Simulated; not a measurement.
TiSe2 (CdI2 type), relaxed with PBE (plane waves, PAW): a = b = 3.542 Å, c = 6.714 Å, α = β = 90.00°, γ = 120.00°.

- ΔH_f (eV/atom) = -1.12

**Question.** The same phase is relaxed and computed with LDA in the same code. What are the cell and these values now?

**Answer.** a = 3.439 Å, b = 3.439 Å, c = 5.802 Å, α = 90.00°, β = 90.00°, γ = 120.00°.

* **ΔH_f (eV/atom)**: -1.15

Weakly bound layers, chains or molecules computed without a dispersion correction, so cells and soft constants are ill determined: TiSe2, CdI2 type with PBE; TiSe2, CdI2 type with LDA. All cells were relaxed under the symmetry of their starts (and spin orders); stability against distortions was not tested throughout. Rows with no word on spin ran without spin polarisation. Spin–orbit coupling is left out wherever it is not named.

Potentials: the later of the program's two PAW sets.

The program is a plane-wave DFT code.

Formation energies count from the lowest solids of the elements computed at the same level, not from gases.
